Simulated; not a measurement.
NbO:
```
NbO
1.0
    4.23355     0.00000     0.00000
    0.00000     4.23355     0.00000
    0.00000     0.00000     4.23355
Nb O
3 3
Direct
  0.50000   0.00000   0.50000
  0.00000   0.50000   0.50000
  0.50000   0.50000   0.00000
  0.00000   0.50000   0.00000
  0.50000   0.00000   0.00000
  0.00000   0.00000   0.50000
```

Relaxed with PBE (plane waves, PAW). Indices refer to the conventional cell of Pm-3m, a = b = c = 4.2335 Å, α = β = γ = 90.00°.

Question: Simulate the powder diffraction pattern (Cu Kα1, λ = 1.54056 Å; lines above 1 %) up to 2θ = 90°.

Answer: Simulated powder pattern, Cu Kα1, λ = 1.54056 Å (kinematic, ideal powder, no thermal factors, no anomalous dispersion; the 30 strongest lines at most, above 1 %, up to 2θ = 90°):

```csv
2θ (°),d (Å),I/Imax (%),hkl
20.97,4.234,34,(100)
29.82,2.994,60,(110)
36.74,2.444,100,(111)
42.68,2.117,97,(200)
48.01,1.893,16,(210)
52.93,1.728,22,(211)
61.94,1.497,59,(220)
66.16,1.411,7.8,(221)+(300)
70.25,1.339,8.9,(310)
74.23,1.276,41,(311)
78.14,1.222,20,(222)
81.99,1.174,3.6,(320)
85.81,1.131,10,(321)
```

The workflow started from a Materials Project entry (that database holds measured and hypothetical structures alike); the Crystallography Open Database files this formula in space group No. 221, but the cells were not matched. Whether it is the stable phase at ambient conditions was not checked. The PBE relaxation kept the symmetry of its start; whether a distortion lowers the energy is not shown. The run is not spin-polarised.

Potentials: the later of the program's two PAW sets.
